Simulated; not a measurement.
CuPt:
```
CuPt
1.0
    1.35082     0.77990     4.24113
   -1.35082     0.77990     4.24113
    0.00000    -1.55980     4.24113
Cu Pt
1 1
Direct
  0.00000   0.00000   0.00000
  0.50000   0.50000   0.50000
```

Relaxed with PBEsol. Special points in fractions of this cell's reciprocal vectors: Γ (0.000, 0.000, 0.000); T (0.500, 0.500, 0.500); H2 (0.811, 0.189, 0.500); H0 (0.500, -0.189, 0.189); L (0.500, 0.000, 0.000); S0 (0.345, -0.345, 0.000); S2 (0.655, 0.000, 0.345); F (0.500, 0.000, 0.500).

Problem. List the band energies nearest the Fermi level at these points for plane-wave PAW PBEsol with spin–orbit coupling.

Solution. In eV from the Fermi level; about four levels below and three above (degenerate sets whole), none deeper than 8.9 eV; points with the same levels are listed once.

```json
[
 {"k": "Γ", "below": "-0.41 -0.41 -0.11 -0.11", "above": "5.85 5.85 15.25 15.25"},
 {"k": "T", "below": "-1.33 -1.33 -0.73 -0.73", "above": "12.21 12.21 15.68 15.68"},
 {"k": "H2", "below": "-1.25 -1.25 -0.57 -0.57", "above": "3.66 3.66 4.29 4.29"},
 {"k": "L", "below": "-1.96 -1.96 -1.44 -1.44", "above": "0.48 0.48 0.85 0.85"},
 {"k": "S0", "below": "-1.30 -1.30 -0.65 -0.65", "above": "3.77 3.77 4.08 4.08"},
 {"k": "F", "below": "-0.67 -0.67 -0.16 -0.16", "above": "0.62 0.62 1.63 1.63"}
]
```

Space group R-3m. The first step of the workflow began from a Materials Project structure; the Crystallography Open Database copy checked does not list it. With Cu and Pt taken as one species the cell is close to the higher symmetry Fm-3m, but somewhat compressed along the threefold axis. This is the L1₁ order, with Cu and Pt layers alternating along that axis, the known ordered phase of CuPt. The cell was relaxed with PBEsol under the symmetry of its start; of distortions, only those at the zone centre were tested. No spin polarisation was allowed.

Potentials: the later of the program's two PAW sets.
